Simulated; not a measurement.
TlCl:
```
TlCl
1.0
    3.93134     0.00000     0.00000
    0.00000     3.93134     0.00000
    0.00000     0.00000     3.93134
Tl Cl
1 1
Direct
  0.00000   0.00000   0.00000
  0.50000   0.50000   0.50000
```

r²SCAN+D4 in a plane-wave PAW code gives a gap of 2.67 eV without spin–orbit coupling, maximum at X, minimum at X.

Task: What happens when spin–orbit coupling is switched on?

Result: The gap decreases by 0.45 eV, to 2.22 eV; maximum at X, minimum at R.

Task: Give the electron effective mass with spin–orbit coupling.

Result: 0.36 mₑ (isotropic).

Task: Give the hole effective mass with spin–orbit coupling.

Result: 0.35, 0.65, 0.65 mₑ (principal values).

Space group Pm-3m (CsCl type). Symmetry was held in the r²SCAN+D4 relaxation; phonons on a q-mesh show weakly imaginary modes.

Potentials: the later of the program's two PAW sets.
